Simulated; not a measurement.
MgTl (CsCl type)

```
MgTl
1.0
    3.69260     0.00000     0.00000
    0.00000     3.69260     0.00000
    0.00000     0.00000     3.69260
Mg Tl
1 1
Direct
  0.00000   0.00000   0.00000
  0.50000   0.50000   0.50000
```

The slice is a {210} plane (indices of the conventional cell) through the point (0.500, 0.500, 0.500) (fractional), spanned by u = [100] and v = [021] in vectors of this cell: u (3.69 Å) and v (8.26 Å, at 90° to u). It covers one period; positions are fractions (u, v).

These are PBE (plane waves to 420 eV, PAW, scalar-relativistic) values and carry that method's errors. k mesh 13×13×13. Inside the PAW spheres the values are not all-electron values, and peaks at nuclei hang on which shells count as valence. MgTl was relaxed with its symmetry unable to fall. Spin-orbit coupling is left out, though Tl is heavy.

Problem. Predict the map of the electron localisation function (ELF) on the slice.

Solution. 
```tsv
v \ u	0.00	0.14	0.29	0.43	0.57	0.71	0.86
0.88	0.37	0.34	0.34	0.29	0.29	0.34	0.34
0.75	0.24	0.29	0.19	0.04	0.04	0.19	0.29
0.62	0.28	0.31	0.29	0.07	0.07	0.29	0.31
0.50	0.17	0.20	0.26	0.32	0.32	0.26	0.20
0.38	0.28	0.31	0.29	0.07	0.07	0.29	0.31
0.25	0.24	0.29	0.19	0.04	0.04	0.19	0.29
0.12	0.37	0.34	0.34	0.29	0.29	0.34	0.34
0.00	x	0.14	0.36	0.22	0.22	0.36	0.14
```

Values: electron localisation function (ELF). Points within 0.5 Å of a nucleus are blanked (x), as the pseudised field means little there.
